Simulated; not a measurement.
LiNbSe₂:
```yaml
crystal:
  lattice:
    - [3.47443, 0.00000, 0.00000]
    - [-1.73721, 3.00894, 0.00000]
    - [0.00000, 0.00000, 13.24562]
  atoms:
    - { symbol: Se, position: [0.33333, 0.66667, 0.62428] }
    - { symbol: Nb, position: [0.00000, 0.00000, 0.75000] }
    - { symbol: Se, position: [0.33333, 0.66667, 0.87572] }
    - { symbol: Li, position: [0.00000, 0.00000, 0.00000] }
    - { symbol: Se, position: [0.66667, 0.33333, 0.12428] }
    - { symbol: Nb, position: [0.00000, 0.00000, 0.25000] }
    - { symbol: Se, position: [0.66667, 0.33333, 0.37572] }
    - { symbol: Li, position: [0.00000, 0.00000, 0.50000] }
```

Relaxed with PBE+D3(BJ). Special points in fractions of this cell's reciprocal vectors: Γ (0.000, 0.000, 0.000); M (0.500, 0.000, 0.000); K (0.333, 0.333, 0.000); A (0.000, 0.000, 0.500); L (0.500, 0.000, 0.500); H (0.333, 0.333, 0.500).

Task: List the band energies nearest the valence-band maximum at these points for PBE+D3(BJ) with spin–orbit coupling (plane waves, PAW).

Result: In eV from the valence-band maximum; about four levels below and three above (degenerate sets whole), none deeper than 8.9 eV; points with the same levels are listed once.

```csv
k,below,above
Γ,-0.99 -0.99 0.00 0.00,1.60 1.60 1.73 1.73
M,-1.55 -1.55 -1.15 -1.15,1.76 1.76 1.83 1.83
K,-0.43 -0.43 -0.31 -0.31,1.11 1.11 1.13 1.13
A,-0.30 -0.30 -0.30 -0.30,1.64 1.64 1.64 1.64
L,-1.26 -1.26 -1.26 -1.26,1.77 1.77 1.77 1.77
H,-0.40 -0.40 -0.27 -0.27,1.11 1.11 1.12 1.12
```

Space group P6_3/mmc. The cell is a constructed one: a structure type filled with these elements; the Crystallography Open Database copy checked does not list it. Its standing as an ambient phase is unchecked. The PBE+D3(BJ) relaxation kept the symmetry of its start; of distortions, only those at the zone centre were tested. No spin polarisation was allowed.

Potentials: the later of the program's two PAW sets.
